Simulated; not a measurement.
According to the unnamed program at the HSE06 level (PAW), CdTe in the wurtzite structure (P6_3mc) relaxes to a = 4.640 Å, c = 7.595 Å. Cd has 4 nearest neighbours from 2.84 Å (tetrahedral); Te has 4 nearest neighbours from 2.84 Å (tetrahedral).

The Kohn–Sham gap is 1.54 eV (direct). The valence maximum lies at Γ and the conduction minimum at Γ. Gap from HSE06 with spin–orbit coupling: 1.24 eV (at the special points and the edges found without it).

An equation-of-state fit gives a bulk modulus of 39.4 GPa. Bader charges are Cd +0.64, Te -0.64 e.

The cell is a constructed one: a structure type filled with these elements; the Crystallography Open Database copy checked does not list it. It is not the phase usual at ambient conditions (space group No. 216). Symmetry was held in the HSE06 relaxation; its stability against distortions is not shown here. The hybrid was solved on a coarse mesh, the path and, where they were found, the r²SCAN edge points; its band edges are the extreme levels among these. Spin–orbit coupling is left out wherever it is not named.

Potentials: the later of the program's two PAW sets.
